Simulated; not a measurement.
Values for one crystal, relaxed and computed with DFT-PBEsol with PAW potentials; other levels are named.

| Quantity | Value |
|---|---|
| Volume per atom | 23.00 Å³ |
| Electronic character | metallic (no gap) |
| Mechanical stability | unstable (C has a negative eigenvalue) |
| Density of states at the Fermi level | 2.6 states/eV per atom (mean over ±0.08 eV) |
| Highest zone-centre frequency | 184 cm⁻¹ |
| Pressure derivative B′ | 5.4 |
| Gap with spin–orbit coupling | none (metallic) |

Task: Which of these materials gives this?
A) Ti, diamond
B) Ta, diamond
C) Pt, diamond
D) K, bcc (W type)

Result: C, Pt, diamond

Space group Fd-3m (diamond). The start of the workflow was typed in or built on a structure type; neither database checked (COD, Materials Project) lists it. It is not the phase usual at ambient conditions (space group No. 225). Symmetry was held in the PBEsol relaxation. The run is not spin-polarised. As this level gives no gap, phonon frequencies hold no LO–TO term and depend on the k-mesh and smearing (Fermi–Dirac, 0.1 eV here). Spin–orbit coupling is left out wherever it is not named.

Potentials: the earlier of the program's two PAW sets. The files were generated under PBE; for other functionals the program regenerates the frozen cores, and for LDA and PBEsol the local potential too.
